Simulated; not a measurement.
Consider the following.

Mg3ZnO4:
```
CELL_PARAMETERS angstrom
      2.98576    -4.22638     0.00000
      2.98576     4.22638     0.00000
      0.00000     0.00000     2.99273
ATOMIC_POSITIONS crystal
  Mg 0.50000 0.50000 0.00000
  Mg 0.00000 0.50000 0.50000
  Mg 0.50000 0.00000 0.50000
  Zn 0.00000 0.00000 0.00000
  O  0.25265 0.74735 0.00000
  O  0.74735 0.25265 0.00000
  O  0.74555 0.74555 0.50000
  O  0.25445 0.25445 0.50000
```

This is the PBEsol-relaxed structure. x, y and z are the axes in which the lattice vectors are written.

All from DFT-PBEsol with PAW potentials, unless another level is named.

Predict the electronic dielectric constant ε∞ (DFPT).

3.66 (xx), 3.67 (yy), 3.68 (zz).

What about the static dielectric constant ε0 (ions relaxed, cell fixed)?

12.8 (xx), 13.1 (yy), 13.7 (zz).

Predict the Born charges (a third of the trace).

Mg +2.00 to +2.12, Zn +2.20, O -2.12 to -2.04 e.

Space group Cmmm. The first step of the workflow began from a Materials Project structure, measured or hypothetical; the Crystallography Open Database copy checked does not list it. With Mg and Zn taken as one species the cell has the higher symmetry Fm-3m, so it may be an ordered model of a mixed-site phase. Its standing as an ambient phase is unchecked. The cell was relaxed with PBEsol under the symmetry of its start; of distortions, only those at the zone centre were tested.

Potentials: the later of the program's two PAW sets.
